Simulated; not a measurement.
In DFT-PBEsol with PAW potentials, BeCdS₂ in the trigonal phase (P3m1; Cd on 1b, S on 1b, Be on 1c, S on 1c) relaxes to a = 3.718 Å, c = 6.356 Å. Cd has 4 nearest neighbours from 2.46 Å (tetrahedral); Be has 4 nearest neighbours from 2.06 Å (tetrahedral). Its formation energy from the elements is -724 meV/atom, with no fitted shifts.

It is gapped at this level: 1.83 eV (direct). The valence maximum lies at Γ and the conduction minimum at Γ. HSE06 on the same cell gives 2.99 eV. Gap from PBEsol with spin–orbit coupling: 1.81 eV. The electron mass is 0.17, 0.25, 0.25 mₑ (principal values).

An equation-of-state fit gives a bulk modulus of 67.8 GPa. The relaxed-ion elastic constants in GPa are C11 = 96.7, C12 = 46.8, C13 = 47.2, C14 = 2.3, C33 = 176, C44 = 25.3. The elastic constants imply a Debye temperature near 334 K. Perturbation theory gives ε∞ = 5.67 (xx = yy), 6.44 (zz). Letting the ions move raises it to ε0 = 9.02 (xx = yy), 8.88 (zz). Born charges are Cd +1.95, S -1.98 to -1.77, Be +1.80 e. Without the LO–TO term the highest mode at Γ lies at 577 cm^-1.

The start of the workflow was typed in or built on a structure type; neither database checked (COD, Materials Project) lists it. Its standing as an ambient phase is unchecked. The PBEsol relaxation kept the symmetry of its start; its stability against distortions is not shown here. The volume moved by 22 % from the start of the relaxation. The references are the lowest solids computed at this level, not always the standard phases. Spin–orbit coupling is left out wherever it is not named.

Potentials: the earlier of the program's two PAW sets. The files were generated under PBE; for other functionals the program regenerates the frozen cores, and for LDA and PBEsol the local potential too.
